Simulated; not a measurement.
ethylene carbonate on a (110) slab of SnO₂ (P4_2/mnm (No. 136)), 6 planes, outer planes O (top) and O (bottom), 1 a cell of 65.7 Å², relaxed and still whole (its atoms last):

```xyz
46
Lattice="9.6901 0.0000 0.0000 0.0000 6.7789 0.0000 0.0000 0.0000 25.8383" Properties=species:S:1:pos:R:3 pbc="T T T"
O     0.0000    0.0000    8.0000
O     3.2300    0.0000    8.0000
O     6.4601    0.0000    8.0000
Sn    0.0000    3.3894    9.3137
Sn    3.2300    3.3894    9.3137
Sn    6.4601    3.3894    9.3137
Sn    1.6150    0.0000    9.3137
Sn    4.8451    0.0000    9.3137
Sn    8.0751    0.0000    9.3137
O     1.6150    2.0758    9.3137
O     4.8451    2.0758    9.3137
O     8.0751    2.0758    9.3137
O     1.6150    4.7031    9.3137
O     4.8451    4.7031    9.3137
O     8.0751    4.7031    9.3137
O     0.0000    0.0000   10.6273
O     3.2300    0.0000   10.6273
O     6.4601    0.0000   10.6273
O    -0.0017    3.3509   11.3742
O     3.2493    3.3641   11.3771
O     6.4480    3.3711   11.3806
Sn   -0.0034   -0.0088   12.6910
Sn    3.2285   -0.0093   12.6198
Sn    6.4613   -0.0057   12.6211
Sn    1.6257    3.3759   12.8000
Sn    4.8539    3.3798   12.8656
Sn    8.0721    3.3826   12.8420
O     1.6319    5.4905   12.7592
O     4.8422    5.5097   12.9143
O     8.0521    5.4936   12.7801
O     1.6320    1.2562   12.8895
O     4.8450    1.2499   12.9292
O     8.0601    1.2652   12.8649
O     0.0216    3.4422   14.0299
O     3.2196    3.3771   14.0459
O     6.4690    3.3955   14.0587
O    -0.1534    6.6511   14.9629
C     0.3672    5.7795   15.6649
O     1.6745    5.5441   15.6903
C     1.9408    4.4437   16.6109
C     0.5336    3.9435   16.9539
O    -0.3263    5.0407   16.5246
H     2.4830    4.8638   17.4675
H     2.5572    3.7235   16.0578
H     0.2435    3.0731   16.3541
H     0.3625    3.7850   18.0226
```

Computed with an electronic-structure code, DFT PBE+D3(BJ), scalar-relativistic, plane waves, PAW. Plane waves to 420 eV, a k mesh through Γ of 2×2×1 on the computed 46-atom cell and Gaussian smearing (0.05 eV); no spin polarisation. A dipole correction removes the field between periodic images along c.

It binds with 1.39 eV a molecule against the clean slab and the free molecule (no zero-point or thermal terms); its shortest contact is H–O 2.15 Å. Take first-order desorption with no barrier to adsorption, no reaction on the face and an assumed prefactor of 10^13 s⁻¹.

**Question.** How long does a molecule stay at 473 K?

**Answer.** τ = ν⁻¹·exp(E/k_BT) with k_BT = 0.0408 eV: E/k_BT = 34.1, so τ ≈ 6×10^1 s. It outlasts a purge of seconds.

**Question.** Where does its peak lie in a desorption experiment heated at 5 K/s?

**Answer.** The peak obeys E/(k_B·T_p²) = (ν/β)·exp(−E/k_BT_p). Solving gives T_p ≈ 518 K (E/k_BT_p = 31.1). An error of 0.1 eV in E moves it by about 37 K, and larger molecules have larger prefactors, which lowers it.

**Question.** Is this physisorption or chemisorption?

**Answer.** The tightest contact, O–Sn 2.28 Å, is 1.11 times the sum of covalent radii, and deformation and lateral interaction add up to +0.23 eV. This is chemisorption.

The clean reference is an ideal cut relaxed in this small cell. Real faces with dangling bonds reconstruct or are passivated, and a lower clean face would weaken the binding, shorten τ and lower T_p.

The molecule may also break up before it leaves, which wasn't tried.

Wall-clock times, where recorded: PBE+D3(BJ) cell relaxation (6 atoms), 12 s; PBE+D3(BJ) single point (3 runs, 10 to 46 atoms), 2.3 to 15 s each; PBE+D3(BJ) relaxation (4 runs, 10 to 46 atoms), 60 s to 20 min each. They ran on 4 threads of various AMD EPYC, Arm Neoverse and Intel Xeon processors. Launch command of the longest: `dft run input.yaml --threads 4 --pin off --max-ram 10240MiB --backend cpu --events-out ev --progress --plain --runs-dir out`. The times give a sense of scale, and aren't a controlled comparison. The hosts were shared, so the times are rough. The program was a development build.
